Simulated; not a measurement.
Ta₂C:
```yaml
crystal:
  lattice:
    - [3.12144, 0.00000, 0.00000]
    - [-1.56072, 2.70325, 0.00000]
    - [0.00000, 0.00000, 4.96239]
  atoms:
    - { symbol: Ta, position: [0.33333, 0.66667, 0.25293] }
    - { symbol: Ta, position: [0.66667, 0.33333, 0.74707] }
    - { symbol: C, position: [0.00000, 0.00000, 0.00000] }
```

Relaxed with PBE. Special points in fractions of this cell's reciprocal vectors: Γ (0.000, 0.000, 0.000); M (0.500, 0.000, 0.000); K (0.333, 0.333, 0.000); A (0.000, 0.000, 0.500); L (0.500, 0.000, 0.500); H (0.333, 0.333, 0.500).

### Question
List the band energies nearest the Fermi level at these points for DFT-PBE with PAW potentials.

### Answer
In eV from the Fermi level; about four levels below and three above (degenerate sets whole), none deeper than 8.9 eV; points with the same levels are listed once.

```
k                    below                above
-  -----------------------  -------------------
Γ  -6.76 -3.55 -3.55 -3.10       0.01 0.50 0.50
M  -3.96 -3.65 -1.82 -0.30       3.22 3.36 4.54
K  -3.84 -2.50 -1.78 -1.78       2.50 2.50 3.62
A  -1.80 -1.57 -0.27 -0.27  2.89 2.89 3.40 3.40
L  -3.54 -2.48 -1.22 -1.04       1.47 1.50 4.20
H  -4.12 -1.53 -1.17 -1.17       1.28 2.35 2.35
```

Space group P-3m1. The workflow started from an entry of the Crystallography Open Database (COD, 293 K). Its standing as an ambient phase is unchecked. Symmetry was held in the PBE relaxation; whether a distortion lowers the energy is not shown. The run is not spin-polarised. Scalar-relativistic: spin–orbit coupling is off unless named, which matters more the heavier the elements.

Potentials: the later of the program's two PAW sets.
